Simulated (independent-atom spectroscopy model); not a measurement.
## B₄CCl₆O: X-ray fluorescence

Material: B₄CCl₆O, density 1.732 g/cm³ (from a cell in the Crystallography Open Database). Calculated with the Sherman equation for a thick sample under monochromatic light: primary fluorescence only, ideal detector. Only a fixed set of main lines is modelled (Kα, Kβ; from Sc Lℓ, Lη, Lα, Lβ1-4,6,15, Lγ1-3; from Gd Mα and Mβ, which are rough), and Siegbahn partners within 80 eV are merged at their weighted mean. Lines under 1 keV or 0.3 % are left out.

Conditions: 8.048 keV photons, incidence 45°, take-off 45° from the surface.

```csv
energy (keV),assignment,relative intensity,depth (μm)
2.622,"Cl Kα1,2",100.0,15
2.816,"Cl Kβ1,3",9.2,17
```

The depth is the 1/e sampling depth of each line in this geometry.

No peak is listed for B, C, O: its lines are not excited, lie outside the range or fall under the cut.
